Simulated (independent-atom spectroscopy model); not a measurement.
Electron backscattering and penetration of BaFe₂S₃

Material: BaFe₂S₃, density 4.403 g/cm³ (from a cell in the Crystallography Open Database). Monte Carlo simulation with 6000 electron tracks, free-atom Dirac elastic cross sections and the Joy-Luo stopping power; no straggling, secondaries or channelling.

Beam tilt 45° from the normal.

```
beam (keV)  backscatter coefficient  mean exit energy / beam energy  depth holding 99 % of tracks (nm)  median deposition depth (nm)  radius holding 90 % of exits (nm)
        10                     0.40                            0.73                                620                           180                                380
        15                     0.42                            0.74                               1200                           340                                750
        20                     0.44                            0.75                               1900                           550                               1200
```

Run: 1.5 s of CPU time on 1 thread of Intel(R) Xeon(R) Processor @ 2.60GHz (shared host), peak memory 0.87 GiB.
